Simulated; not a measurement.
**What DFT gives for SrPd₅**

```
Pd Sr
1.0
     5.32056    0.00000    0.00000
    -2.66028    4.60774    0.00000
     0.00000    0.00000    4.30219
Pd Sr
5 1
Direct
  0.50000 0.00000 0.50000
  0.50000 0.50000 0.50000
  0.00000 0.50000 0.50000
  0.33330 0.66670 0.00000
  0.66660 0.33330 0.00000
  0.00000 0.00000 0.00000
```

The numbers come from plane-wave PAW DFT: r2SCAN, with U_eff = 1.64 eV on Pd d (all-electron-ortho-atomic projectors), no spin polarisation, 500 eV, 6×6×6 Γ-centred k points, methfessel-paxton occupations (width 0.0462 eV). Nothing was relaxed.

Q: Give the Bader charges.

A: Bader charges in e: Sr +1.44, Pd -0.29. In the mean Sr gives up most and Pd takes most.

Q: What do density and ELF say about some of the short contacts?

A: Pd–Pd at 2.64 Å: least valence density 0.35 e/Å³ and ELF 0.20 there. Pd–Sr at 3.07 Å: least valence density 0.14 e/Å³ and ELF 0.07 there. These are pseudo-fields; inside the PAW spheres they differ from the all-electron ones.

Q: Metal or insulator?

A: It is a metal, with about 5 states/eV a cell as the mean within 0.25 eV of the Fermi level, mostly Pd d (82 %).

Q: Is the cell too large or too small?

A: The pressure is 8.3 GPa (compression positive), so with the atoms held at these fractions the cell would first expand. The principal stresses 7.4, 7.4, 10.0 GPa differ, so its shape would change too.

Origin: a known structure type with other elements, at an estimated volume, so it need not be a known compound. Caveats: a Hubbard term without moments, so a magnetic state may lie lower.

Run time: the run behind this (6 atoms in its input) took 73 s on one thread (processor not recorded). The program was a development build.
